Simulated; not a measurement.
The relaxed structure here is a generated cell of Zr: the first start was made by placing the elements on the sites of a structure type, and the end was not matched to a known phase here, so it may be hypothetical. Known forms of Zr include space group No. 194.

A relaxed structure of Zr. Space group Pm-3m (No. 221), AFLOW prototype A_cP1_221_a (A_h). Computed with PBE (plane waves to 420 eV, PAW, scalar-relativistic).

```cif
data_Zr
_chemical_formula_sum 'Zr1'
_space_group_name_H-M_alt 'Pm-3m'
_space_group_IT_number 221
_space_group_name_Hall '-P 4 2 3'
_cell_length_a 2.91239
_cell_length_b 2.91239
_cell_length_c 2.91239
_cell_angle_alpha 90.000
_cell_angle_beta 90.000
_cell_angle_gamma 90.000
loop_
_atom_site_label
_atom_site_type_symbol
_atom_site_symmetry_multiplicity
_atom_site_Wyckoff_symbol
_atom_site_fract_x
_atom_site_fract_y
_atom_site_fract_z
_atom_site_occupancy
Zr1 Zr 1 b 0.50000 0.50000 0.50000 1
```

```yaml
volume_per_atom: 24.70 Å³
band_gap: zero (metallic)
Density of states at the Fermi level: about 1.5 states/eV/atom (0.05 eV Fermi–Dirac broadening, 16×16×16 k-mesh)
shortest_distances: Zr–Zr 2.91 Å
k-mesh: 16×16×16
```

Band energies at high-symmetry points (eV from the Fermi level; labels of this space group; no spin-orbit coupling), from −5 eV up to 2.2 eV:

```json
[
 {"point": "Γ", "energies": "-1.67 -1.67"},
 {"point": "X", "energies": "-2.01 -0.83 0.40"},
 {"point": "M", "energies": "-3.00 -0.29"},
 {"point": "R", "energies": "-1.50 -1.50 -1.50"}
]
```

No spin polarisation in the result.

The run could not lose the symmetry of its start: the end is stationary, and may be a saddle point rather than a minimum.
